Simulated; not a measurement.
The relaxed structure here is a generated cell of TiSi2: the first start was made by placing the elements on the sites of a structure type, and the end was not matched to a known phase here, so it may be hypothetical. Known forms of TiSi2 include space group No. 63, 70.

The end point of a relaxation of TiSi2. Space group C2/c (No. 15). These are PBEsol (plane waves to 420 eV, PAW, scalar-relativistic) values and carry that method's errors.

```cif
data_Si8Ti4
_chemical_formula_sum 'Ti4 Si8'
_space_group_name_H-M_alt 'P 1'
_space_group_IT_number 1
_cell_length_a 6.61072
_cell_length_b 6.61072
_cell_length_c 5.84484
_cell_angle_alpha 99.974
_cell_angle_beta 99.974
_cell_angle_gamma 44.011
loop_
_space_group_symop_operation_xyz
  'x, y, z'
loop_
_atom_site_label
_atom_site_type_symbol
_atom_site_fract_x
_atom_site_fract_y
_atom_site_fract_z
_atom_site_occupancy
Ti1 Ti 0.75554 0.90375 0.60818 1
Ti2 Ti 0.90375 0.75554 0.10818 1
Ti3 Ti 0.09625 0.24446 0.89182 1
Ti4 Ti 0.24446 0.09625 0.39182 1
Si1 Si 0.72968 0.22346 0.96650 1
Si2 Si 0.22346 0.72968 0.46650 1
Si3 Si 0.56750 0.72917 0.76559 1
Si4 Si 0.72917 0.56750 0.26559 1
Si5 Si 0.77654 0.27032 0.53350 1
Si6 Si 0.27032 0.77654 0.03350 1
Si7 Si 0.27083 0.43250 0.73441 1
Si8 Si 0.43250 0.27083 0.23441 1
```

| Quantity | Value |
|---|---|
| Volume per atom | 14.53 Å³ |
| Band gap | zero (metallic) |
| Density of states at the Fermi level | about 0.51 states/eV/atom (0.05 eV Fermi–Dirac broadening, 10×10×8 k-mesh) |
| Shortest distances | Si–Si 2.48 Å; Si–Ti 2.55 Å; Ti–Ti 2.74 Å |
| k-mesh | 10×10×8 |

Band energies at high-symmetry points (eV from the Fermi level; labels of this space group; no spin-orbit coupling), from −5 eV up to 1.9 eV:

```tsv
point	energies
Γ	-4.43 -4.35 -4.29 -3.87 -3.70 -3.62 -2.03 -1.89 -1.83 -1.83 -1.25 -0.80 -0.74 -0.45 -0.39 0.10 0.53 0.99 1.17 1.26 1.68 1.74 1.91 1.92
C	-3.95 -3.18 -2.95 -2.73 -2.71 -2.06 -1.86 -1.71 -0.84 -0.50 -0.37 -0.24 0.37 0.38 0.72 0.73 0.95 0.98 1.40 1.62 1.71
C2	-3.95 -3.18 -2.95 -2.73 -2.71 -2.06 -1.86 -1.71 -0.84 -0.50 -0.37 -0.24 0.37 0.38 0.72 0.73 0.95 0.98 1.40 1.62 1.71
Y2	-4.84 -4.49 -4.14 -3.59 -3.57 -3.51 -3.36 -2.36 -2.23 -2.15 -1.99 -1.55 -1.47 -1.19 -1.01 0.15 0.28 0.63 0.80 1.17 1.36 1.49 1.49
M2	-4.36 -4.36 -3.95 -3.95 -3.50 -3.50 -2.87 -2.87 -2.21 -2.21 -1.36 -1.36 -1.05 -1.05 -0.51 -0.51 0.21 0.21 1.28 1.28 1.40 1.40 1.76 1.76 1.77 1.77
D	-4.71 -4.71 -3.53 -3.53 -3.26 -3.26 -2.66 -2.66 -1.85 -1.85 -1.31 -1.31 -0.90 -0.90 -0.40 -0.40 0.31 0.31 0.92 0.92 1.25 1.25 1.48 1.48
D2	-4.71 -4.71 -3.53 -3.53 -3.26 -3.26 -2.66 -2.66 -1.85 -1.85 -1.31 -1.31 -0.90 -0.90 -0.40 -0.40 0.31 0.31 0.92 0.92 1.25 1.25 1.48 1.48
A	-4.21 -4.21 -3.63 -3.63 -2.80 -2.80 -1.86 -1.86 -1.17 -1.17 -0.79 -0.79 -0.34 -0.34 0.04 0.04 0.90 0.90 1.44 1.44 1.72 1.72
```

No spin polarisation in the result.

The run could not lose the symmetry of its start: the end is stationary, and may be a saddle point rather than a minimum.

It was reached from a disturbed copy of a R-3m (No. 166) cell, against which it lies -0.18 eV/atom.
